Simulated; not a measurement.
## Is this InAs2 stable against decomposition?

Method: DFT PBE, scalar-relativistic, plane waves, PAW. All cells share a 420 eV cutoff and Γ-centred k meshes spaced at most about 0.3 Å⁻¹ (about 0.25 or finer for metals, 2π included). No spin polarisation.

Formation energies are uncorrected and refer to the elements' standard structures at the same level.

These are static total energies at zero pressure. The reference form of As is held partly by dispersion forces, which this level lacks.

The competitors are the elements and 2 reference phases of this chemical system (from databases or known types: In3As, InAs), relaxed at the same level; other known phases may be missing.

The candidate was reached from: EuIn2 type (P6_3/mmc).

```
In As
1.0
     3.72334    0.00000    0.00000
    -1.86167    3.22451    0.00000
     0.00000    0.00000   12.10055
In As
2 4
Direct
  0.00000 0.00000 0.25000
  0.00000 0.00000 0.75000
  0.33333 0.66667 0.44097
  0.66667 0.33333 0.94097
  0.33333 0.66667 0.05903
  0.66667 0.33333 0.55903
```

Problem. Is it stable, and against what?

Solution. Not stable. Its formation energy is 0.057 eV/atom. The lowest competing mixture at this composition is this:

```json
{"phase": "As", "space group": "-", "source": "element", "share of atoms": "0.3333", "ΔE_f (eV/atom)": "-0.0005"}
{"phase": "InAs", "space group": "F-43m (No. 216)", "source": "Materials Project", "share of atoms": "0.6667", "ΔE_f (eV/atom)": "-0.244"}
```

The lowest database cell of As (-0.0005) lies slightly below the reference, hence the non-zero entry.

The mixture lies at -0.163 eV/atom, and the candidate lies 0.22 eV/atom above it. The candidate matches no cell in the subsets of the Crystallography Open Database and the Materials Project at hand. The margin is far too high for a likely synthesis. It holds As–As nets (shortest 2.58 Å).
